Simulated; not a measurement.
An input:

Input:
```yaml
crystal:
  lattice:
    - [7.2654799647, 0.0, 0.0]
    - [0.0, 7.2654799647, 0.0]
    - [0.0, 0.0, 4.2398933103]
  atoms:
    - { symbol: Y, position: [0.3219120626, 0.1780879374, 0.5] }
    - { symbol: Y, position: [0.6780879374, 0.8219120626, 0.5] }
    - { symbol: Y, position: [0.8219120626, 0.3219120626, 0.5] }
    - { symbol: Y, position: [0.1780879374, 0.6780879374, 0.5] }
    - { symbol: Mg, position: [0.0, 0.0, 0.0] }
    - { symbol: Mg, position: [0.5, 0.5, 0.0] }
    - { symbol: Ge, position: [0.6224296284, 0.1224296284, 0.0] }
    - { symbol: Ge, position: [0.3775703716, 0.8775703716, 0.0] }
    - { symbol: Ge, position: [0.8775703716, 0.6224296284, 0.0] }
    - { symbol: Ge, position: [0.1224296284, 0.3775703716, 0.0] }
kpoints:
  mp_grid: { grid: [6, 6, 10] }
hamiltonian:
  xc: r2scan
  pseudopotentials: { paw: { folder: ./paw }, kind: paw }
scf:
  occupations: { method: gaussian, width: 0.05 }
relax:
  f_tol: 0.01
  max_steps: 60
  cell: { stress_tol: 0.008 }
output: { eigenvalues: true }
```

Question: How many symmetry operations and irreducible k-points will the run report?

Answer: 16 operations, 60 of 360 k-points.

Question: With a cutoff of 500 eV, how many plane waves at Γ?

Answer: 5719.

It took very roughly 4 core-minutes on shared server cores.

Space group P4/mbm. The workflow started from a Materials Project entry (that database holds measured and hypothetical structures alike); the Crystallography Open Database copy checked does not list it. Its standing as an ambient phase is unchecked. The cell was relaxed with r²SCAN under the symmetry of its start; whether a distortion lowers the energy is not shown. No spin polarisation was allowed.

Potentials: the earlier of the program's two PAW sets. The files were generated under PBE; for other functionals the program regenerates the frozen cores, and for LDA and PBEsol the local potential too.

The program is a plane-wave DFT code.
